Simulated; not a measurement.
BN:
```xyz
4
Lattice="2.4883 0.0000 0.0000 -1.2442 2.1549 0.0000 0.0000 0.0000 6.4951" Properties=species:S:1:pos:R:3 pbc="T T T"
B      1.2442     0.7183     1.6238
N      0.0000     1.4366     1.6238
B      0.0000     1.4366     4.8713
N      1.2442     0.7183     4.8713
```

Cartesian axes are those of the cell as given.

Task: Give the high-frequency dielectric tensor and the Born effective charge tensors of the independent atoms from DFPT, LDA in a plane-wave PAW code.

Result: 
ε∞:
```
4.89  0.00  0.00
0.00  4.89  0.00
0.00  0.00  2.85
```
Z* of atom 1 (B), rows: field, columns: displacement, in e:
```
2.71  0.00  0.00
0.00  2.71  0.00
0.00  0.00  0.80
```
Z* of atom 2 (N), rows: field, columns: displacement, in e:
```
-2.71   0.00   0.00
 0.00  -2.71   0.00
 0.00   0.00  -0.80
```

Space group P6_3/mmc. Symmetry was held in the LDA relaxation. A crystal of weakly bound layers computed without a dispersion correction: the cell and the soft elastic constants depend strongly on that.

Potentials: the earlier of the program's two PAW sets. The files were generated under PBE; for other functionals the program regenerates the frozen cores, and for LDA and PBEsol the local potential too.
